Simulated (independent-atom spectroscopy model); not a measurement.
## Angle-resolved photoemission from 2 nm Hf on SiO₂

Model calculation of the angle-resolved photoelectron peak ratio of a uniform film on a substrate, with effective attenuation lengths from TPP-2M inelastic mean free paths (nominal band gaps) corrected for elastic scattering by the single-scattering albedo, Dirac-Hartree-Slater cross sections, magic-angle geometry in the dipole approximation. Angles are from the surface normal. Film Hf (13.3 g/cm³) on SiO₂ (2.2 g/cm³), photon energy 5414.7 eV, peaks Hf 3d5/2 (film) and Si 1s (substrate).

Attenuation lengths: 4.59 nm for the film peak in the film, 4.39 nm for the substrate peak in the film and 8.08 nm in the substrate.

The ratio is R = R∞·[1 − exp(−d/(L_f cos θ))]/exp(−d/(L_s cos θ)), with L_f and L_s the first two lengths and R∞ = 3.719 the ratio of the bulk signals, which holds the third.

```tsv
emission angle (°)	film/substrate ratio
0	2.07
10	2.11
20	2.24
30	2.49
40	2.92
45	3.26
50	3.72
55	4.38
```
